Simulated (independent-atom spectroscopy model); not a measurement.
Electron backscattering and penetration of Ag₂F₅

Material: Ag₂F₅, density 5.362 g/cm³ (from a DFT-relaxed cell). Monte Carlo simulation with 6000 electron tracks, free-atom Dirac elastic cross sections and the Joy-Luo stopping power; no straggling, secondaries or channelling.

Input settings:

```yaml
task: "sem"
elements: ["Ag", "F"]
counts: [2, 5]
density: 5.362   # g/cm^3
beam_energy: [5, 25, 50]   # keV
tilt: 70   # deg
```

Beam tilt 70° from the normal.

```
beam (keV)  backscatter coefficient  mean exit energy / beam energy  depth holding 99 % of tracks (nm)  median deposition depth (nm)  radius holding 90 % of exits (nm)
         5                     0.56                            0.79                                160                            36                                100
        25                     0.60                            0.82                               2100                           550                               1300
        50                     0.61                            0.84                               7000                          1800                               4000
```

Run: 1.3 s of CPU time on 1 thread of Intel(R) Xeon(R) Processor @ 2.60GHz (shared host), peak memory 0.87 GiB.
